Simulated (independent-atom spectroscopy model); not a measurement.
X-ray fluorescence of CaMnSn

Material: CaMnSn, density 4.702 g/cm³ (from a cell in the Crystallography Open Database). Calculated with the Sherman equation for a thick sample under monochromatic light: primary fluorescence only, ideal detector. Only a fixed set of main lines is modelled (Kα, Kβ; from Sc Lℓ, Lη, Lα, Lβ1-4,6,15, Lγ1-3; from Gd Mα and Mβ, which are rough), and Siegbahn partners within 80 eV are merged at their weighted mean. Lines under 1 keV or 0.3 % are left out.

Conditions: 30 keV photons, incidence 45°, take-off 45° from the surface.

```csv
energy (keV),assignment,relative intensity,depth (μm)
3.443,"Sn Lα1,2",0.83,3.9
3.663,Sn Lβ1,0.49,4.5
5.895,"Mn Kα1,2",0.43,3.5
25.044,Sn Kα2,53.1,41
25.271,Sn Kα1,100.0,42
28.471,"Sn Kβ1,3",30.6,45
29.111,Sn Kβ2,5.8,46
```

The depth is the 1/e sampling depth of each line in this geometry.

**Question.** How do the shares of the listed intensity compare with the atomic fractions?

**Answer.** Sn: 99.8 % of the intensity, 33.3 % of the atoms; Mn: 0.2 % of the intensity, 33.3 % of the atoms. Excitation, fluorescence yield and absorption in the matrix differ from line to line. No peak is listed for Ca (not excited, outside the range or under the cut).
